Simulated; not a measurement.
NaYS₂:
```
NaYS2
1.0
    1.98778     1.14765     6.61950
   -1.98778     1.14765     6.61950
    0.00000    -2.29529     6.61950
Na Y S
1 1 2
Direct
  0.00000   0.00000   0.00000
  0.50000   0.50000   0.50000
  0.24282   0.24282   0.24282
  0.75718   0.75718   0.75718
```

Relaxed with r²SCAN.

### Question
Give the Bader charges and basin volumes of the independent atoms, plane-wave PAW r²SCAN.

### Answer


| atom | Bader charge (e) | Bader volume (Å³) |
|---|---|---|
| Na1 | +0.87 | 9.3 |
| Y2 | +2.04 | 14.3 |
| S3 | -1.45 | 33.5 |

Space group R-3m. The workflow started from a Materials Project entry (that database holds measured and hypothetical structures alike); the Crystallography Open Database files this formula in space group No. 166, but the cells were not matched. Its standing as an ambient phase is unchecked. The cell was relaxed with r²SCAN under the symmetry of its start; whether a distortion lowers the energy is not shown. The run is not spin-polarised.

Potentials: the later of the program's two PAW sets.
